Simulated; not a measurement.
A geometry of NiCl2 away from equilibrium: step 16 of the relaxation of a generated trial cell of NiCl2. The numbers are results of PBEsol (plane waves to 420 eV, PAW, scalar-relativistic), not measurements. Γ-centred k-mesh 5×5×5 on the run's cell (coarser than for final values), Fermi–Dirac smearing 0.05 eV.

```xyz
6
Lattice="5.5849 -3.1058 0.0000 5.5849 3.1058 0.0000 0.0000 0.0000 3.2034" Properties=species:S:1:pos:R:3:forces:R:3 pbc="T T T" free_energy=-15855.749 pressure_GPa=2.3
Cl     4.1427     1.5529     2.4025    0.0127    0.0000    0.0000
Cl     7.0272     1.5529     2.4025   -0.0127    0.0000    0.0000
Cl     4.1427    -1.5529     0.8008    0.0127    0.0000    0.0000
Cl     7.0272    -1.5529     0.8008   -0.0127    0.0000    0.0000
Ni     5.5849    -1.5529     2.4025    0.0000    0.0000    0.0000
Ni     5.5849     1.5529     0.8008    0.0000    0.0000    0.0000
```

Positions in Å, forces in eV/Å, free energy of the cell in eV (comparable only within this code, potentials and settings). Largest force: 0.01 eV/Å, on Cl1, Cl2, Cl3, Cl4 (atoms numbered as listed); the geometry lies 0.04 eV/atom above the end of its relaxation.

Spin-polarised start, with parallel moments on Ni.

No spin polarisation in the result: the starting moments vanished. A magnetic state may lie lower. No Hubbard U is applied. Without a van der Waals term the distances between weakly bound units are poorly fixed.

The run could not lose the symmetry of its start: the end is stationary, and may be a saddle point rather than a minimum.

The end of the path is a generated cell of NiCl2: the first start was made by placing the elements on the sites of a structure type, and the end was not matched to a known phase here, so it may be hypothetical.
